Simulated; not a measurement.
Ga₂O₃ in space group Pna2_1 (No. 33; Pearson symbol oP40) at seven volumes, r²SCAN in a plane-wave PAW code, shape and atoms relaxed at each. One row is withheld.

| V (Å³/atom) | P (GPa) | gap on the k-mesh (eV) |
|---|---|---|
| 9.238 | 23.11 | 3.96 |
| 9.543 | ? | ? |
| 9.847 | 6.53 | 3.42 |
| 10.152 | 0.00 | 3.16 |
| 10.456 | -5.57 | 2.91 |
| 10.761 | -10.26 | 2.67 |
| 11.065 | -13.89 | 2.46 |

Problem. Fit the shown pressures and predict the withheld one.

Solution. P = (3/2)B₀(x^(7/2) − x^(5/2))[1 + (3/4)(B′ − 4)(x − 1)] with x = (V₀/V)^(2/3). Least squares on the six rows gives V₀ = 10.150 Å³/atom, B₀ = 198 GPa, B′ = 4.59. At V = 9.543, x = 1.0420 and P = 14.07 GPa. The run itself gave 14.19 GPa.

Problem. Do the same for the gap.

Solution. A parabola in y = ln(V/V₀) gives E_g = 3.16 + (-8.3)y + (2)y² eV; at y = -0.0617 that is 3.68 eV. The run gave 3.69 eV.

The start of the workflow was built on a structure type; it is the structure of the known metastable κ phase (often also called ε). The stable phase at ambient conditions is β-Ga₂O₃ (space group No. 12). The cell was relaxed with r²SCAN under the symmetry of its start; its stability against distortions is not shown here. Scalar-relativistic: spin–orbit coupling is off unless named, which matters more the heavier the elements.

Potentials: the later of the program's two PAW sets.
